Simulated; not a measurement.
**CmBi (rocksalt structure)**

Method: r²SCAN, scalar-relativistic; collinear spin; PAW, 500 eV, Γ-centred 10×10×10 mesh, 0.05 eV Gaussian smearing; PAW files: the program's generated set soft_2.

```
Cm Bi
1.0
     0.00000    3.22292    3.22292
     3.22292    0.00000    3.22292
     3.22292    3.22292    0.00000
Cm Bi
1 1
Direct
  0.50000 0.50000 0.50000
  0.00000 0.00000 0.00000
```

The compound is reported in the structure type of the start.

The geometry is fixed. Moments are started on Cm in several ways. q is the propagation vector of an order in a doubled cell, in units of this cell's reciprocal vectors; doubled cells take an equivalent mesh or are counted from a ferromagnetic run in the same cell, unless said otherwise. Energies count from the first row, the state in which the cell was relaxed.

The starts:
- ferromagnetic
- no spin polarisation
- antiparallel, q = (0, 0, 1/2)
- antiparallel, q = (0, 1/2, 1/2)

Which start ends lowest?

Lowest: ferromagnetic.

```
                          start  largest typed moment (μB)  ΔE (meV/atom)  gap on the mesh (eV)  P (GPa)  final spin moments (μB)
                  ferromagnetic                       7.60            0.0                 metal      0.0        Cm 6.91; Bi -0.11
           no spin polarisation                       0.00         2867.2                 metal     -0.8                     none
  antiparallel, q = (0, 0, 1/2)                       7.00            1.6                 metal      0.2           Cm 6.93, -6.93
antiparallel, q = (0, 1/2, 1/2)                       7.00            5.4                 metal      0.1           Cm 6.90, -6.90
```

The next distinct energy lies only 1.6 meV/atom above the lowest at one geometry; relaxing each state, or a finer mesh, could change the order.

The program noted a lower state or an instability beside: antiparallel, q = (0, 0, 1/2); antiparallel, q = (0, 1/2, 1/2). The lower rows of the table may be what it saw.

The row without spin polarisation prices the pairing of the open shell's electrons, not a magnetic ordering energy.

Only orders that fit these small cells were tried, so the real crystal's order may be another.

Hund's first rule gives Cm³⁺ with 7 f electrons 7 unpaired spins, a spin moment of 7 μB; the run has 6.91 μB on Cm (atomic spheres) and 7.13 f electrons on orthogonalised orbitals. The moment is close to the ion's, so in this run the shell is localised and nearly fully polarised.

Without a U the 5f levels of Cm lie too near the Fermi level, so their share of the states there, and what hangs on it, is overstated. Spin–orbit coupling, which matters for such heavy elements, is left out. The run wasn't fully tested for a lower electronic state. Site moments are of spin, integrated over atomic spheres.

Time and hardware: 6 of the runs behind this (inputs of 2 to 4 atoms) took 48 s to 2.4 min of wall time each (median 1.7 min), on 2 threads (processor not recorded). The program was a development build.
